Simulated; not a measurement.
SnO2:
Space group Pbcn (No. 60); a = 4.703 Å, b = 5.695 Å, c = 5.205 Å, α = 90.00°, β = 90.00°, γ = 90.00°

```tsv
atom	site	symmetry	x	y	z
Sn	4c	.2.	0.0000	0.1673	0.7500
O	8d	1	0.2310	0.1049	0.4224
```

Relaxed at zero pressure with DFT-LDA with PAW potentials.

Question: The volume is lowered by 6 % and shape and atoms relax at that volume. What pressure results, and how do the axes share the change?

Answer: 13.7 GPa; a -1.5 %, b -2.6 %, c -2.1 %; the energy rises by 28 meV/atom.

Question: The gap sampled on the k-mesh is 1.50 eV before. And after?

Answer: 2.13 eV.

Question: Give the new structure.

Answer: 
Space group Pbcn (No. 60); a = 4.6344 Å, b = 5.5470 Å, c = 5.0973 Å, α = 90.00°, β = 90.00°, γ = 90.00°

| atom | site | symmetry | x | y | z |
|---|---|---|---|---|---|
| Sn | 4c | .2. | 0.0000 | 0.1734 | 0.7500 |
| O | 8d | 1 | 0.2357 | 0.0975 | 0.4263 |

The phase is kept; no other phase was compared at this pressure.

This is a known high-pressure phase of the composition, computed here at zero pressure and temperature. The LDA relaxation kept the symmetry of its start; phonons on a q-mesh show no instability. Scalar-relativistic: spin–orbit coupling is off unless named, which matters more the heavier the elements.

Potentials: the later of the program's two PAW sets.
